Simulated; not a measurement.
Problem. AlV₂C in space group P6_3/mmc (No. 194; Al on 2c, V on 4f, C on 2a) is relaxed with PBE (plane waves, PAW). What lattice parameters of the conventional cell result?

Solution. a = 2.907 Å, c = 13.128 Å.

Problem. Give the free coordinates with the occupied sites.

Solution. In one choice of origin and axes:

```csv
atom,site,symmetry,x,y,z
Al,2c,-6m2,0.3333,0.6667,0.2500
V,4f,3m.,0.6667,0.3333,0.0850
C,2a,-3m.,0.0000,0.0000,0.0000
```

Problem. Is it a metal or does it have a gap at this level?

Solution. No gap at this level.

Symmetry was held in the PBE relaxation. The run is not spin-polarised.

Potentials: the earlier of the program's two PAW sets.
